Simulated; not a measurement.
In DFT-HSE06 with PAW potentials, AgI in the rock salt structure (Fm-3m) relaxes to a = 6.154 Å. Ag has 6 nearest neighbours from 3.08 Å (octahedral); I has 6 nearest neighbours from 3.08 Å (octahedral).

It is gapped at this level: 1.86 eV (indirect). The valence maximum lies at L and the conduction minimum at X (3 equivalent valleys). Gap from HSE06 with spin–orbit coupling: 1.57 eV (at the special points and the edges found without it).

The bulk modulus is 34.3 GPa. Bader charges are Ag +0.42, I -0.42 e.

This is a known high-pressure phase of the composition, computed here at zero pressure and temperature. Symmetry was held in the HSE06 relaxation; its stability against distortions is not shown here. The run is not spin-polarised. The hybrid was solved on a coarse mesh, the path and, where they were found, the r²SCAN edge points; its band edges are the extreme levels among these. Spin–orbit coupling is left out wherever it is not named.

Potentials: the later of the program's two PAW sets.
